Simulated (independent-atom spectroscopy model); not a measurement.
**X-ray reflectivity of La₂O₃ / MgO**

Calculated: specular X-ray reflectivity by Parratt recursion with Névot-Croce roughness and Henke factors; no beam divergence or background; θ is the grazing angle of incidence, not 2θ. Photon energy 17479.3 eV; layers from the top.

```tsv
layer	density (g/cm³)	thickness (nm)	roughness of its top (nm)
La₂O₃	5.96	3.52	0.57
MgO	3.58	substrate	0.73
```

(θ (°), log₁₀ R): (0.100, -0.03), (0.150, -0.86), (0.200, -1.42), (0.250, -1.82), (0.300, -2.18), (0.350, -2.52), (0.400, -2.88), (0.450, -3.26), (0.500, -3.64), (0.550, -3.99), (0.600, -4.27), (0.650, -4.44), (0.700, -4.57), (0.750, -4.70), (0.800, -4.86), (0.850, -5.05), (0.900, -5.27), (0.950, -5.52), (1.000, -5.79), (1.050, -6.06), (1.100, -6.33), (1.150, -6.58), (1.200, -6.80), (1.250, -7.01), (1.300, -7.22), (1.350, -7.44), (1.400, -7.68), (1.450, -7.93), (1.500, -8.19), (1.550, -8.47), (1.600, -8.75)

The reflectivity stays below one half from 0.15° on. Away from its ends the grid shows no minima deeper than 0.02 in log₁₀ R, and log₁₀ R is -8.7 at 1.6°.
